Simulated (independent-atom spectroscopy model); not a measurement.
Calculated for a thin film: kinematic factor at the mean atomic weight, Rutherford cross section in the laboratory frame with L'Ecuyer screening, area = atoms × cross section. Energy loss, isotope splitting and nuclear resonances are left out, resolution is ideal, and atoms about as light as the ion give no peak. Conditions: 2.3 MeV ⁴He ions, scattering angle 165°.

Q: Every element of the compound shows at least one peak. Which elements are present, and in what ratio?

| energy (keV) | relative intensity |
| --- | --- |
| 992 | 93.4 |
| 1152 | 47.8 |
| 1654 | 100.0 |

In this model the signal per atom, relative to the largest, is 0.156 for the peak at 992, 0.239 for the peak at 1152, 1.00 for the peak at 1654.

A: Na₂TiF₆. Assignments: 992 F, 1152 Na, 1654 Ti. Intensity over signal per atom gives F 93.4/0.156 ≈ 600, Na 47.8/0.239 ≈ 200, Ti 100.0/1.00 ≈ 100, in the ratio 6 : 2 : 1.
